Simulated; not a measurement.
A run. Input:

Input:
```yaml
crystal:
  lattice:
    - [10.6293662876, 0.0, 0.0]
    - [0.0, 3.833090235, 0.0]
    - [0.0, 0.0, 4.2001616899]
  atoms:
    - { symbol: Ge, position: [0.1194473748, 0.25, 0.1053414031] }
    - { symbol: Ge, position: [0.8805526252, 0.75, 0.8946585969] }
    - { symbol: Ge, position: [0.3805526252, 0.75, 0.6053414031] }
    - { symbol: Ge, position: [0.6194473748, 0.25, 0.3946585969] }
    - { symbol: Se, position: [0.8563843104, 0.25, 0.4920006832] }
    - { symbol: Se, position: [0.1436156896, 0.75, 0.5079993168] }
    - { symbol: Se, position: [0.6436156896, 0.75, 0.9920006832] }
    - { symbol: Se, position: [0.3563843104, 0.25, 0.0079993168] }
kpoints:
  mp_grid: { grid: [3, 7, 7] }
hamiltonian:
  xc: lda
  pseudopotentials: { kind: paw }
scf:
  occupations: { method: fixed }
elastic: { mode: relaxed_ion, stencil: two_point, amplitude: 0.005, f_tol: 0.0005 }
```

Output (shortened):

```
Pseudopotential: Ge, paw, valence charge 14
Pseudopotential: Se, paw, valence charge 16
Functional definition: SPW92
Crystal: 8 atoms, lattice volume = 171.129 Å³
Basis set: ecut = 420 eV, 3345 PW (Γ)
Bands: 72, of which v1, the nominal top of the filled ones, is band 60 counted from 1 (59 counted from 0)
Symmetry: 8 space group operations
Space group: Pnma (ITA 62), of the structure as read, at distance tolerance 5.6e-5 Å
k-points: 32 of 147
SCF 1 converged in 11 iterations: F = -38397.695434 eV  dr2 = 2.69e-14
relax step   1: F+E_penalty+E_count = -38397.69543416 eV  Δ(F+E_penalty+E_count) = +0.000e0 eV  max|allowed force component| = 7.121e-4 eV/Å  Δτ_max = 0.0000 Å  (11 SCF iters, accepted)
Crystal: 8 atoms, lattice volume = 171.129 Å³
SCF 2 converged in 11 iterations: F = -38397.695435 eV  dr2 = 6.11e-15
relax step   2: F+E_penalty+E_count = -38397.69543455 eV  Δ(F+E_penalty+E_count) = -3.874e-7 eV  max|allowed force component| = 1.907e-4 eV/Å  Δτ_max = 0.0006 Å  (11 SCF iters, accepted)
Crystal: 8 atoms, lattice volume = 171.129 Å³
SCF 3 converged in 9 iterations: F = -38397.695435 eV  dr2 = 6.10e-14
Crystal: 8 atoms, lattice volume = 170.273 Å³
Basis set: ecut = 420 eV, 3329 PW (Γ)
SCF 4 converged in 11 iterations: F = -38397.693232 eV  dr2 = 4.10e-14
relax step   1: F+E_penalty+E_count = -38397.69323190 eV  Δ(F+E_penalty+E_count) = +0.000e0 eV  max|allowed force component| = 4.672e-2 eV/Å  Δτ_max = 0.0000 Å  (11 SCF iters, accepted)
Crystal: 8 atoms, lattice volume = 170.273 Å³
SCF 5 converged in 10 iterations: F = -38397.693824 eV  dr2 = 3.24e-14
relax step   2: F+E_penalty+E_count = -38397.69382388 eV  Δ(F+E_penalty+E_count) = -5.920e-4 eV  max|allowed force component| = 1.836e-2 eV/Å  Δτ_max = 0.0128 Å  (10 SCF iters, accepted)
Crystal: 8 atoms, lattice volume = 170.273 Å³
SCF 6 converged in 9 iterations: F = -38397.694040 eV  dr2 = 9.34e-14
relax step   3: F+E_penalty+E_count = -38397.69404009 eV  Δ(F+E_penalty+E_count) = -2.162e-4 eV  max|allowed force component| = 1.567e-2 eV/Å  Δτ_max = 0.0044 Å  (9 SCF iters, accepted)
Crystal: 8 atoms, lattice volume = 170.273 Å³
SCF 7 converged in 10 iterations: F = -38397.694283 eV  dr2 = 2.73e-14
relax step   4: F+E_penalty+E_count = -38397.69428300 eV  Δ(F+E_penalty+E_count) = -2.429e-4 eV  max|allowed force component| = 6.905e-3 eV/Å  Δτ_max = 0.0092 Å  (10 SCF iters, accepted)
Crystal: 8 atoms, lattice volume = 170.273 Å³
SCF 8 converged in 9 iterations: F = -38397.694279 eV  dr2 = 1.22e-14
relax step   5: F+E_penalty+E_count = -38397.69427856 eV  Δ(F+E_penalty+E_count) = +4.441e-6 eV  max|allowed force component| = 8.723e-3 eV/Å  Δτ_max = 0.0022 Å  (9 SCF iters, rejected (line search))
Crystal: 8 atoms, lattice volume = 170.273 Å³
SCF 9 converged in 9 iterations: F = -38397.694310 eV  dr2 = 1.25e-14
relax step   6: F+E_penalty+E_count = -38397.69431027 eV  Δ(F+E_penalty+E_count) = -2.727e-5 eV  max|allowed force component| = 5.654e-4 eV/Å  Δτ_max = 0.0011 Å  (9 SCF iters, accepted)
Crystal: 8 atoms, lattice volume = 170.273 Å³
SCF 10 converged in 8 iterations: F = -38397.694311 eV  dr2 = 2.78e-14
relax step   7: F+E_penalty+E_count = -38397.69431079 eV  Δ(F+E_penalty+E_count) = -5.281e-7 eV  max|allowed force component| = 4.937e-5 eV/Å  Δτ_max = 0.0005 Å  (8 SCF iters, accepted)
Crystal: 8 atoms, lattice volume = 170.273 Å³
[...]
SCF 62 converged in 9 iterations: F = -38397.695205 eV  dr2 = 3.42e-14
relax step   4: F+E_penalty+E_count = -38397.69520498 eV  Δ(F+E_penalty+E_count) = -3.247e-5 eV  max|allowed force component| = 1.240e-4 eV/Å  Δτ_max = 0.0011 Å  (9 SCF iters, accepted)
Crystal: 8 atoms, lattice volume = 171.127 Å³
SCF 63 converged in 2 iterations: F = -38397.695205 eV  dr2 = 1.08e-14
Crystal: 8 atoms, lattice volume = 171.127 Å³
SCF 64 converged in 11 iterations: F = -38397.695022 eV  dr2 = 7.38e-15
relax step   1: F+E_penalty+E_count = -38397.69502213 eV  Δ(F+E_penalty+E_count) = +0.000e0 eV  max|allowed force component| = 9.554e-3 eV/Å  Δτ_max = 0.0000 Å  (11 SCF iters, accepted)
Crystal: 8 atoms, lattice volume = 171.127 Å³
SCF 65 converged in 9 iterations: F = -38397.695205 eV  dr2 = 4.34e-14
relax step   2: F+E_penalty+E_count = -38397.69520455 eV  Δ(F+E_penalty+E_count) = -1.824e-4 eV  max|allowed force component| = 1.157e-3 eV/Å  Δτ_max = 0.0066 Å  (9 SCF iters, accepted)
Crystal: 8 atoms, lattice volume = 171.127 Å³
SCF 66 converged in 8 iterations: F = -38397.695204 eV  dr2 = 5.98e-14
relax step   3: F+E_penalty+E_count = -38397.69520438 eV  Δ(F+E_penalty+E_count) = +1.680e-7 eV  max|allowed force component| = 1.159e-3 eV/Å  Δτ_max = 0.0006 Å  (8 SCF iters, rejected (line search))
Crystal: 8 atoms, lattice volume = 171.127 Å³
SCF 67 converged in 8 iterations: F = -38397.695205 eV  dr2 = 2.88e-14
relax step   4: F+E_penalty+E_count = -38397.69520514 eV  Δ(F+E_penalty+E_count) = -5.935e-7 eV  max|allowed force component| = 8.960e-5 eV/Å  Δτ_max = 0.0002 Å  (8 SCF iters, accepted)
Crystal: 8 atoms, lattice volume = 171.127 Å³
SCF 68 converged in 2 iterations: F = -38397.695205 eV  dr2 = 4.49e-15
SCF converged after 9 iterations
Stability not checked: this state was not tested for a lower state beside it, because too few of the mixer's solves of this state at the end of the SCF gave a …
Free energy (F): -38397.695435 eV
Harris-Foulkes:  -38397.695435 eV  (|F-HF|=2.18e-11)
Internal energy: -38397.695435 eV  (E = F + TS)
E sigma→0 (E₀):  -38397.695435 eV
Fermi energy:    9.357269 eV
--- Per-component energies (eV) ---
  E_band       = -2012.906555
  E_kinetic    = 920.906809
  E_local      = -18150.521903  (includes V_loc(G=0)·N_el)
  E_nonlocal   = -686.851560
  E_hartree    = 8469.259328
  E_xc         = -717.314989
  E_vxc        = -656.540580  (∫ρ·V_xc dr)
  E_paw        = -15053.808411  (= ΣΔE_a)
  E_vpaw       = -378.416807  (= ΣTr[D̂ρ^β])
  E_aug_tail   = -0.001168  (compensation charges beyond the density's cutoff)
  E_ewald      = -13195.866295
  E_core_change = 16.502754  (= ΣΔE_core)
  E_smearing   =  0.000000  (= −TS)
  E_closure    =  0.000000  (closes the sum)
  Σ components = -38397.695435   (vs F -38397.695435, Δ=0.00e0)
--- Forces (eV/Å), atoms counted from 1 ---
  atom   1  Ge     0.00010259     0.00000000    -0.00019071
  atom   2  Ge    -0.00010259     0.00000000     0.00019071
  atom   3  Ge    -0.00010259     0.00000000    -0.00019071
  atom   4  Ge     0.00010259     0.00000000     0.00019071
  atom   5  Se     0.00004758     0.00000000     0.00008683
  atom   6  Se    -0.00004758     0.00000000    -0.00008683
  atom   7  Se    -0.00004758     0.00000000     0.00008683
  atom   8  Se     0.00004758     0.00000000    -0.00008683
  max |Σ_I F_I| component: 0.00e0 eV/Å
--- Stress (GPa, compression-positive) ---
        0.006107       0.000000       0.000000
        0.000000      -0.006181       0.000000
        0.000000       0.000000       0.003016
  P = ⅓ Tr σ = 0.0010 GPa (0.010 kbar)
--- Band table (eV; the first three rows and the last of 32) ---
  k-point 0: bands = ["-38.4825", "-38.4824", "-38.4823", "-38.4821", "-38.4807", "-38.4805", "-38.4803", "-38.4801", "-38.4514", "-38.4510", "-38.4509", "-38.4506", "-38.4505", "-38.4503", "-38.4502", "-38.4498", "-38.4401", "-38.4400", "-38.4395", …
  k-point 1: bands = ["-38.4825", "-38.4824", "-38.4823", "-38.4822", "-38.4807", "-38.4805", "-38.4803", "-38.4801", "-38.4513", "-38.4510", "-38.4509", "-38.4506", "-38.4506", "-38.4503", "-38.4501", "-38.4498", "-38.4401", "-38.4399", "-38.4395", …
  k-point 2: bands = ["-38.4825", "-38.4824", "-38.4823", "-38.4822", "-38.4806", "-38.4804", "-38.4803", "-38.4802", "-38.4512", "-38.4510", "-38.4509", "-38.4506", "-38.4505", "-38.4503", "-38.4501", "-38.4499", "-38.4400", "-38.4398", "-38.4396", …
  k-point 31: bands = ["-38.4825", "-38.4825", "-38.4825", "-38.4825", "-38.4800", "-38.4800", "-38.4799", "-38.4799", "-38.4511", "-38.4510", "-38.4509", "-38.4509", "-38.4503", "-38.4503", "-38.4501", "-38.4501", "-38.4396", "-38.4396", "-38.4396", …
--- Elastic constants: 6 strain directions × 2 members + reference (group order 8) ---
  dense FFT box of the reference and of every strained cell: 72×27×30
  strains applied: 11, 22, 33, 23, 13, 12; error gains …
  reference relaxed by the batch: 2 steps …
  largest displacement 5.7e-4 Å; the constants are those of the deck's cell at these positions:
  atoms:
    - { symbol: Ge, position: [0.1194589368690326, 0.25, 0.1054263875772666] }
    - { symbol: Ge, position: [0.8805410631309675, 0.75, 0.8945736124227336] }
    - { symbol: Ge, position: [0.3805410631309674, 0.75, 0.6054263875772666] }
    - { symbol: Ge, position: [0.6194589368690325, 0.25, 0.3945736124227334] }
    - { symbol: Se, position: [0.8564040088528221, 0.25, 0.49187384399577405] }
    - { symbol: Se, position: [0.14359599114717786, 0.75, 0.5081261560042261] }
    - { symbol: Se, position: [0.6435959911471779, 0.75, 0.991873843995774] }
    - { symbol: Se, position: [0.35640400885282214, 0.25, 0.008126156004225994] }
  C = ∂σ_k/∂η_j (tension-positive GPa; Voigt order 11 22 33 23 13 12):
        78.533      8.508     22.086      0.000      0.000      0.000
         8.507    106.607     46.648      0.000      0.000      0.000
        22.122     46.644     51.863      0.000      0.000      0.000
         0.000      0.000      0.000     53.900      0.000      0.000
         0.000      0.000      0.000      0.000     25.975      0.000
         0.000      0.000      0.000      0.000      0.000     16.242
  reference stress σ⁰ (GPa):     -0.006      0.006     -0.003      0.000      0.000      0.000
  moduli (Voigt/Reuss/Hill, GPa): K = 43.50/40.57/42.03   G = 29.87/21.04/25.46   E = 63.55   ν = 0.248
  mechanically stable: yes (min eigenvalue of sym C = 16.24 GPa)
  strain η (Voigt 11):  stress-route row diagonal C_11 = 78.53 GPa, energy-path curvature d²(F+E_count+ΔE)/dδ²/Ω₀ = 78.63 GPa
         δ    σ_11 (GPa)             F (eV)   n_scf  n_hpsi   n_pw
    -5.000e-3      -0.4148      -38397.6943108       2   14825   3353   relax 7 steps, max|allowed force component| 4.94e-5 eV/Å
     5.000e-3       0.3705      -38397.6944335       2   14813   3385   relax 4 steps, max|allowed force component| 1.29e-4 eV/Å
  strain η (Voigt 22):  stress-route row diagonal C_22 = 106.61 GPa, energy-path curvature d²(F+E_count+ΔE)/dδ²/Ω₀ = 106.57 GPa
         δ    σ_22 (GPa)             F (eV)   n_scf  n_hpsi   n_pw
    -5.000e-3      -0.5361      -38397.6940152       2   14864   3354   relax 5 steps, max|allowed force component| 4.95e-4 eV/Å
     5.000e-3       0.5300      -38397.6939845       2   14838   3386   relax 3 steps, max|allowed force component| 1.09e-4 eV/Å
  strain η (Voigt 33):  stress-route row diagonal C_33 = 51.86 GPa, energy-path curvature d²(F+E_count+ΔE)/dδ²/Ω₀ = 51.90 GPa
         δ    σ_33 (GPa)             F (eV)   n_scf  n_hpsi   n_pw
    -5.000e-3      -0.2684      -38397.6947172       2   14816   3358   relax 6 steps, max|allowed force component| 4.06e-5 eV/Å
     5.000e-3       0.2502      -38397.6947635       2   14859   3387   relax 3 steps, max|allowed force component| 1.86e-4 eV/Å
  strain η (Voigt 23):  stress-route row diagonal C_44 = 53.90 GPa, energy-path curvature d²(F+E_count+ΔE)/dδ²/Ω₀ = 53.91 GPa
         δ    σ_23 (GPa)             F (eV)   n_scf  n_hpsi   n_pw
    -5.000e-3      -0.2696      -38397.6947059       2   23224   3373   relax 4 steps, max|allowed force component| 3.69e-4 eV/Å
     5.000e-3       0.2694      -38397.6947070       2   23216   3373   relax 4 steps, max|allowed force component| 4.21e-4 eV/Å
  strain η (Voigt 13):  stress-route row diagonal C_55 = 25.97 GPa, energy-path curvature d²(F+E_count+ΔE)/dδ²/Ω₀ = 26.05 GPa
         δ    σ_13 (GPa)             F (eV)   n_scf  n_hpsi   n_pw
    -5.000e-3      -0.1299      -38397.6950791       2   20435   3380   relax 5 steps, max|allowed force component| 1.24e-4 eV/Å
     5.000e-3       0.1299      -38397.6950790       2   20443   3380   relax 4 steps, max|allowed force component| 3.90e-4 eV/Å
  strain η (Voigt 12):  stress-route row diagonal C_66 = 16.24 GPa, energy-path curvature d²(F+E_count+ΔE)/dδ²/Ω₀ = 16.33 GPa
         δ    σ_12 (GPa)             F (eV)   n_scf  n_hpsi   n_pw
    -5.000e-3      -0.0812      -38397.6952050       2   20435   3370   relax 4 steps, max|allowed force component| 1.24e-4 eV/Å
     5.000e-3       0.0812      -38397.6952051       2   20450   3370   relax 4 steps, max|allowed force component| 8.96e-5 eV/Å
```

Cost: around 16 core-minutes (rough) on shared cores.

The cell was relaxed with LDA under the symmetry of its start; of distortions, only those at the zone centre were tested. A crystal of weakly bound layers computed without a dispersion correction: the cell and the soft elastic constants depend strongly on that. Scalar-relativistic: spin–orbit coupling is off unless named, which matters more the heavier the elements.

Potentials: the later of the program's two PAW sets.

The program is a plane-wave DFT code.
